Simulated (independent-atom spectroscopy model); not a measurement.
# Simulated characterisation of TiSb

Density 6.15 g/cm³ (from a cell in the Crystallography Open Database); formula mass 170 g/mol; mass fractions Ti 28.2 %, Sb 71.8 %.

**Photon attenuation.** Computed as the mass-weighted sum of elemental attenuation coefficients from the Elam tables.

| hν (keV) | μ/ρ (cm²/g) | half-value layer (mm) | photo (%) | coherent (%) | incoherent (%) |
| --- | --- | --- | --- | --- | --- |
| 3.66 | 338.8 | 0.00333 | 98.6 | 1.4 | 0.0 |
| 8.048 | 242.1 | 0.00466 | 98.9 | 1.1 | 0.0 |
| 10 | 135.9 | 0.00829 | 98.3 | 1.6 | 0.1 |
| 15 | 45.46 | 0.0248 | 96.6 | 3.2 | 0.2 |
| 50 | 8.382 | 0.134 | 95.5 | 3.1 | 1.4 |
| 51.4 | 7.785 | 0.145 | 95.3 | 3.2 | 1.5 |
| 80 | 2.394 | 0.471 | 90.1 | 5.0 | 4.9 |
| 140.5 | 0.5833 | 1.93 | 73.6 | 7.5 | 18.8 |
| 200 | 0.2797 | 4.03 | 55.6 | 8.2 | 36.2 |
| 437 | 0.1014 | 11.1 | 17.8 | 5.1 | 77.1 |

**X-ray fluorescence.** Calculated with the Sherman equation for a thick sample under monochromatic light: primary fluorescence only, ideal detector. Only a fixed set of main lines is modelled (Kα, Kβ; from Sc Lℓ, Lη, Lα, Lβ1-4,6,15, Lγ1-3; from Gd Mα and Mβ, which are rough), and Siegbahn partners within 80 eV are merged at their weighted mean. Lines under 1 keV or 0.3 % are left out.

Conditions: 17.479 keV photons, incidence 45°, take-off 45° from the surface.

```tsv
energy (keV)	assignment	relative intensity	depth (μm)
3.188	Sb Lℓ	2.8	2.2
3.437	Sb Lη	1.3	2.7
3.604	Sb Lα1,2	100.0	3.0
3.844	Sb Lβ1	60.6	3.5
3.915	Sb Lβ3,4	45.9	3.6
3.980	Sb Lβ6	0.98	3.8
4.101	Sb Lβ2,15	17.0	4.1
4.349	Sb Lγ1	4.1	1.8
4.509	Ti Kα1,2	89.9	1.5
4.600	Sb Lγ2,3	4.0	1.6
4.932	Ti Kβ1,3	12.6	1.6
```

The depth is the 1/e sampling depth of each line in this geometry.

**Photoelectron survey.** Peak areas are calculated for a homogeneous solid (computed cross sections, dipole angular factors, TPP-2M paths, tabulated binding energies of the elements, no chemical shifts). The TPP-2M gap parameter is set to 0, which shortens the paths if the solid is an insulator. At this photon energy non-dipole terms are ignored and TPP-2M is extrapolated. Listed are full shells bound by more than 14 eV, with kinetic energy above 150 eV and area above 1 % of the strongest (a doublet is listed only if both partners pass the cuts on binding and kinetic energy, and then whole if its stronger partner passes 1 %); Auger lines and the 2s levels of N, O and F are left out, and shallow levels are bands in real solids.

Conditions: photon energy 2984.3 eV, 54.7° between source and analyser.

```
binding energy (eV)  assignment  relative intensity
               32.1    Sb 4d5/2                12.4
               32.6       Ti 3p                 5.3
               33.3    Sb 4d3/2                 8.8
               58.7       Ti 3s                 5.3
               95.6       Sb 4p                34.3
              153.2       Sb 4s                11.5
              453.8    Ti 2p3/2                27.0
              460.2    Ti 2p1/2                14.0
              528.2    Sb 3d5/2                82.6
              537.5    Sb 3d3/2                58.0
              560.9       Ti 2s                32.8
              766.4    Sb 3p3/2               100.0
              812.7    Sb 3p1/2                51.7
              940.0       Sb 3s                40.3
```

**Electron mean free paths.** Calculated: TPP-2M for λ, Dirac partial waves of free atoms for elastic scattering, and the effective attenuation length L = λ(1 − 0.738 ω), ω being the single-scattering albedo. The TPP-2M gap parameter is set to 0, which shortens the paths if the solid is an insulator. Both formulas are extrapolated above 2 keV.

TPP-2M valence count per formula unit: 9; free-electron plasmon energy 16.4 eV.

```tsv
energy (eV)	inelastic λ (nm)	elastic (nm)	transport (nm)	albedo	attenuation length (nm)
100	0.529	0.381	0.779	0.404	0.371
200	0.721	0.442	1.25	0.366	0.526
279	0.876	0.501	1.58	0.356	0.646
300	0.917	0.515	1.67	0.355	0.677
481	1.25	0.646	2.53	0.331	0.948
1000	2.14	0.947	5.60	0.276	1.70
1400	2.77	1.14	8.52	0.245	2.27
2000	3.67	1.40	13.6	0.213	3.09
```
